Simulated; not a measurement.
Relaxed TiO2 (anatase):

```
TiO2
1.0
   -1.89940     1.89940     4.85040
    1.89940    -1.89940     4.85040
    1.89940     1.89940    -4.85040
Ti O
2 4
Direct
  0.50000   0.50000   0.00000
  0.25000   0.75000   0.50000
  0.29355   0.29355   0.00000
  0.04355   0.54355   0.50000
  0.45645   0.95645   0.50000
  0.70645   0.70645   0.00000
```

In each cell atom 2 (Ti, nearest neighbour O at 1.946 Å; its periodic images, 3.8 Å or more away, move with it) moves by s·(0.577, 0.577, 0.577) (along Cartesian [111]), the rest being held.

Calculation: PBE (plane waves to 420 eV, PAW, scalar-relativistic). k mesh 10×10×10 (Γ-centred), Fermi-Dirac smearing 0.05 eV. E stands for the smeared free energy. Stress and pressure are positive under compression. Left out: 4 of 11 points, with atoms too close for the PAW data. F∥ is the force on the atom along that direction. F⊥ is the part of the force across the line. TiO2 is run without spin polarisation. TiO2 was relaxed with its symmetry unable to fall. The zero of ΔE is the undisplaced structure.

```csv
s (Å),ΔE (meV/cell),|F⊥| (eV/Å),F∥ (eV/Å),P (GPa)
-0.348,592,1.865,4.219,6.8
-0.232,223,1.196,2.241,3.1
-0.116,48,0.638,0.878,0.8
0.000,0,0.000,0.000,0.0
0.116,48,0.638,-0.878,0.8
0.232,223,1.196,-2.241,3.1
0.348,592,1.865,-4.219,6.8
```

Key numbers:

| Property | Value |
|---|---|
| Energy at s = 0.348 Å | 592 meV/cell |
| Force along the line at s = -0.348 Å | 4.22 eV/Å |
| Symmetry of the curve | even: the same for both signs |
| Shape of the curve | a single well with its minimum at or next to zero displacement |
| Force constant k = d²E/ds² at s = 0 (finite differences) | 6.87 eV/Å² |
| Harmonic estimate at the end of the scan | ½ks² = 416 meV/cell against the computed 592 meV/cell, so the well is stiffer than harmonic there |

(A displaced cell: forces are minus the slopes of the energy, force constants its curvatures, and phonons follow from these.)
